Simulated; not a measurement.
MnRh, a known structure type with other elements, at an estimated volume

```yaml
crystal:
  lattice:
    - [0.00000, 2.39587, 2.39587]
    - [2.39587, 0.00000, 2.39587]
    - [2.39587, 2.39587, 0.00000]
  atoms:
    - { symbol: Mn, position: [0.00000, 0.00000, 0.00000] }
    - { symbol: Rh, position: [0.50000, 0.50000, 0.50000] }
```

Single point with r2SCAN, no spin polarisation. Cutoff 500 eV, PAW datasets, 12×12×12 Γ-centred k mesh, fermi-dirac filling (width 0.0585 eV).

(1) Which element gives electrons and which takes them?

(2) What happens at the Fermi level?

(3) Is the cell too large or too small?

(4) What do density and ELF say about some of the short contacts?

(5) Is it stable against the elements?

Origin: a known structure type with other elements, at an estimated volume, so it need not be a known compound. Caveats: no spin polarisation, so a magnetic state may lie lower.

Results:

(1) Bader charges in e: Mn +0.58, Rh -0.58. In the mean Mn gives up most and Rh takes most.

(2) It is a metal, with about 4.7 states/eV a cell as the mean within 0.25 eV of the Fermi level, mostly Mn d (78 %) and Rh d (18 %).

(3) The pressure is 0.5 GPa (compression positive), so with the atoms held at these fractions the cell is close to zero pressure.

(4) Mn–Rh at 2.40 Å: least valence density 0.49 e/Å³ and ELF 0.24 there. These are pseudo-fields; inside the PAW spheres they differ from the all-electron ones.

(5) 1.16 eV an atom against the elements' usual phases (free molecules for gases, crystals otherwise, with no correction for O₂ or N₂), so at this geometry it isn't bound against them. Relaxing would lower it.

The run behind this (2 atoms in its input) took 15 s of wall time on one thread (processor not recorded). The program was a development build.
